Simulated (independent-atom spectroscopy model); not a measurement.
Ion backscattering of LaGe₃Ru

Material: LaGe₃Ru, density 7.616 g/cm³ (from a DFT-relaxed cell). Simulated ion backscattering from a thin film (Rutherford cross sections with L'Ecuyer screening, mean atomic weights, no energy loss or resonances); ideal resolution, and atoms about as light as the ion give no peak.

Conditions: 1 MeV ⁴He ions, scattering angle 160°.

| energy (keV) | assignment | relative intensity | kinematic factor | cross section (b/sr) |
| --- | --- | --- | --- | --- |
| 807 | Ge | 95.3 | 0.8073 | 5.55 |
| 858 | Ru | 59.9 | 0.8575 | 10.5 |
| 894 | La | 100.0 | 0.8942 | 17.5 |
